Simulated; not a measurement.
# Ga started on a Sn site and an I vacancy, 6.88 Å apart on the ideal sites in cubic perovskite CsSnI3, 39 atoms, charge −1

All numbers come from an electronic-structure code (PAW, plane waves, no spin–orbit coupling) at the single k point (¼, ¼, ¼) without its symmetry partners. The atoms were relaxed with PBEsol in a fixed cell; other functionals are single points on those atoms unless said otherwise. The valence top and gap of the host come from its small cell on a dense mesh, with the band extrema sought between the mesh points, lined up by the mean potential, PBEsol gap 0.15 eV, r²SCAN gap 0.31 eV. The charge correction uses an assumed dielectric constant of 30.

Cell: a = 12.314 Å, b = 12.314 Å, c = 12.314 Å, α = 90.00°, β = 90.00°, γ = 90.00°.

Nearest atoms after relaxation, from the placed atom (for vacancies from the middle of the vacant sites): I at 3.07 Å, I at 3.07 Å, I at 3.07 Å, I at 3.08 Å, I at 3.09 Å, I at 3.10 Å.

Chemical potentials μ are those of reference phases of the elements at zero temperature by the same functional (the usual solids, diamond for C, grey Sn, and the molecules H2, N2, O2, F2, Cl2, Br2 and S8).

```csv
functional,E(defect) − E(host) − Σ nμ + q·E_VBM (eV),monopole (eV),alignment (eV),formation energy at E_F = VBM (eV),moment (μB),"wall time, shared host"
PBEsol,1.68,0.06,0.17,1.91,1.0,64 s on NVIDIA H100 (relaxation)
```

**Question.** Estimate the formation energy and moment that r²SCAN gives on these atoms.

**Answer.** 1.90 eV at E_F = VBM (1.67 eV before the monopole term 0.06 eV and the alignment 0.17 eV), moment 1.0 μB.

**Question.** How does the monopole term follow by hand for this cubic cell?

**Answer.** q²·α·e²/(4πε₀)/(2εL) with the Madelung constant α = 2.837 and e²/4πε₀ = 14.40 eV·Å: 1 × 2.837 × 14.40 / (2 × 30 × 12.314) = 0.06 eV.

r²SCAN one-electron levels near the gap (the ten most localised at most), from the host's valence top, not corrected for the charge's images:

```csv
level (eV),spin,filling,atoms sharing it,element of the atom with most weight
-0.11,up,1.00,3.9,Sn
```

All elements are taken at their own reference at once; growth conditions shift these energies, within the limits that competing phases set.

The ideal cubic host may itself distort, and that gain is in these energies.

One k point and a cell of this size can leave errors of several tenths of an eV in such numbers.
